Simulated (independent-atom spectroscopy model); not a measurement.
## Electron backscattering and penetration of Ce₃Pd₄

Material: Ce₃Pd₄, density 8.884 g/cm³ (from a DFT-relaxed cell). Monte Carlo simulation with 6000 electron tracks, free-atom Dirac elastic cross sections and the Joy-Luo stopping power; no straggling, secondaries or channelling.

Beam tilt 0° from the normal.

```csv
beam (keV),backscatter coefficient,mean exit energy / beam energy,depth holding 99 % of tracks (nm),median deposition depth (nm),radius holding 90 % of exits (nm)
2,0.39,0.71,37,10,16
5,0.40,0.73,130,37,63
20,0.40,0.74,1100,310,560
```

Run: 1.0 s of CPU time on 1 thread of Intel(R) Xeon(R) Processor @ 2.60GHz (shared host), peak memory 0.87 GiB.
